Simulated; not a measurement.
A generator proposed this cell of ScIn.

```cif
data_structure
_symmetry_space_group_name_H-M 'P-6m2'
_symmetry_Int_Tables_number 187
_cell_length_a 3.1949
_cell_length_b 3.1949
_cell_length_c 4.7902
_cell_angle_alpha 90.000
_cell_angle_beta 90.000
_cell_angle_gamma 120.000
_cell_volume 42.34
loop_
_atom_site_label
_atom_site_type_symbol
_atom_site_symmetry_multiplicity
_atom_site_Wyckoff_symbol
_atom_site_fract_x
_atom_site_fract_y
_atom_site_fract_z
_atom_site_occupancy
Sc1 Sc 1 f 0.66667 0.33333 0.50000 1
In1 In 1 a 0.00000 0.00000 0.00000 1
```

These are results of DFT PBE, scalar-relativistic, plane waves, PAW, not measurements. Plane waves to 420 eV, a k mesh through Γ of 6×6×4 on the computed 2-atom cell and Gaussian smearing (0.10 eV); no spin polarisation.

Formation energies are uncorrected and refer to the elements' standard structures at the same level.

Problem. How far from equilibrium is it?

Solution. The pressure is 10.4 GPa (the mean over three directions, positive in compression), the largest force is 0.00 eV/Å (symmetry fixes the atoms), and the energy is −0.18 eV/atom against the elements. The shortest distance is 3.02 Å.

Problem. How much does it gain on relaxing, and where does it end?

Solution. Relaxing gains under 0.1 eV/atom (the start's value is from the coarse mesh, so the gain is rough) in 8 ionic steps and ends at −0.27 eV/atom on the finer mesh. The symmetry stays P-6m2 (No. 187). The volume per atom grows by 14.2 %, from 21.2 to 24.2 Å³. The shortest distance goes from 3.02 Å (Sc–In) to 3.14 Å (Sc–In). Conventional cell: a = 3.369 Å, c = 4.922 Å. Sc is surrounded by 6 In at 3.14 Å and 6 Sc at 3.37 Å; around In lie 6 Sc at 3.14 Å and 6 In at 3.37 Å.

The last run used collinear spin, an 18×18×12 mesh (in the run's order of axes) for its 2-atom cell and Gaussian smearing of 0.10 eV. The magnetic state reached may not be the lowest. The relaxation can't lower the symmetry of the start. Symmetry constrained the relaxation, so the result can be a saddle point. Another cell of ScIn relaxed alike, in P4/mmm, lies 171 meV/atom lower, so this cell isn't the stable form at this level.

Wall-clock times with 2 atoms in the input, where recorded: PBE single point (2 runs), 2.9 to 11 s each; PBE cell relaxation (3 runs), 14 s to 5.5 min each. They ran on one thread of AMD EPYC (Zen 3). Launch command: `dft run input.yaml --threads 1 --pin off --max-ram 2560MiB --backend cpu --events-out ev --progress --plain --runs-dir out`. The times give a sense of scale, and aren't a controlled comparison. The hosts were shared with other jobs. The program was a development build.
